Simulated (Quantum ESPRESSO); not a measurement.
# Electric field gradients in PbF4

```
PbF4
1.0
   -2.14675     2.14675     3.93302
    2.14675    -2.14675     3.93302
    2.14675     2.14675    -3.93302
Pb F
1 4
Direct
  0.00000   0.00000   0.00000
  0.74815   0.74815   0.00000
  0.25185   0.25185   0.00000
  0.50000   0.00000   0.50000
  0.00000   0.50000   0.50000
```
Geometry: a computed entry of the Materials Project; it was not checked against measured cells. It is PbF4 in I4/mmm; whether this form has been observed was not checked. Stability against distortions was not tested. Forces on the atoms reach 0.28 eV/Å at this level.

Principal values are ordered |Vxx| ≤ |Vyy| ≤ |Vzz|, η = (Vxx − Vyy)/Vzz, and C_Q = eQVzz/h is given by its size. Cores are frozen. Against all-electron runs on small test molecules, this scheme's |Vzz| missed by −6 to +4 % (−29 % in KF) on F. Pb had no test against all-electron runs. Spin–orbit coupling is left out, a limit on Pb. Static lattice: thermal averaging is not included.

Question: What do the calculations give at each independent site (field gradients by a PBE PAW density (pw.x of a modified build of Quantum ESPRESSO, JTH datasets) with the all-electron reconstruction of Petrilli and co-workers, 22.5 Ha, k-mesh 7×7×7 through Γ)?

Answer: 
```json
[
 {"site": "Pb (atom 1)", "site symmetry": "4/mmm", "Vzz (a.u.)": "-4.471", "η_Q": "0.00", "∣C_Q∣ (MHz)": "–"},
 {"site": "F1 (atoms 2, 3)", "site symmetry": "4mm", "Vzz (a.u.)": "2.437", "η_Q": "0.00", "∣C_Q∣ (MHz)": "–"},
 {"site": "F2 (atoms 4, 5)", "site symmetry": "mmm", "Vzz (a.u.)": "1.993", "η_Q": "0.05", "∣C_Q∣ (MHz)": "–"}
]
```
